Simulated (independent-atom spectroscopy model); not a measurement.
# Electron backscattering and penetration of HoMg₂Cu₉

Material: HoMg₂Cu₉, density 7.677 g/cm³ (from a DFT-relaxed cell). Monte Carlo simulation with 6000 electron tracks, free-atom Dirac elastic cross sections and the Joy-Luo stopping power; no straggling, secondaries or channelling.

Beam tilt 70° from the normal.

```
beam (keV)  backscatter coefficient  mean exit energy / beam energy  depth holding 99 % of tracks (nm)  median deposition depth (nm)  radius holding 90 % of exits (nm)
         2                     0.58                            0.76                                 29                           5.7                                 18
        15                     0.60                            0.82                                650                           160                                390
        30                     0.60                            0.83                               2100                           530                               1200
```

Run: 0.92 s of CPU time on 1 thread of Intel(R) Xeon(R) Processor @ 2.60GHz (shared host), peak memory 0.87 GiB.
